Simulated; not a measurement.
```yaml
crystal:
  lattice:
    - [4.550335281, 0.0, 0.0]
    - [0.0, 4.550335281, 0.0]
    - [0.0, 0.0, 4.550335281]
  atoms:
    - { symbol: Ra, position: [0.0, 0.0, 0.0] }
    - { symbol: Ni, position: [0.0, 0.5, 0.5], spin: 0.45 }
    - { symbol: Ni, position: [0.5, 0.5, 0.0], spin: 0.45 }
    - { symbol: Ni, position: [0.5, 0.0, 0.5], spin: 0.45 }
basis:
  ecutwfc: 600
  ecutrho_ratio: 5
kpoints:
  mp_grid: { grid: [8, 8, 8] }
hamiltonian:
  xc: pbe
scf:
  occupations: { method: gaussian, width: 0.05 }
output:
  forces: true
  stress: true
  eigenvalues: true
  populations: true
magnetization:
  spin_polarized: true
```

Task: What does this input ask for?

Result: It asks for a single-point calculation of RaNi3 with PBE (scalar-relativistic), a cutoff of 600 eV (density cutoff 5 times that), a Γ-centred 8×8×8 mesh and Gaussian smearing of 0.05 eV, with collinear spin, starting moments 0.00, 0.45, 0.45, 0.45 μB on the atoms in order. Forces, stress and eigenvalues are wanted, and also Löwdin populations.

Task: How large is the problem?

Result: 74 valence electrons, 3119 plane waves at Γ, 48 symmetry operations and 35 irreducible k-points; it took 14 SCF iterations in all.

The start was a prototype's sites filled with these elements, not a measured cell.

Cost: the PBE single point behind this (4 atoms in its input) needed 46 s of wall time on 2 threads (processor not recorded). The program was a development build.
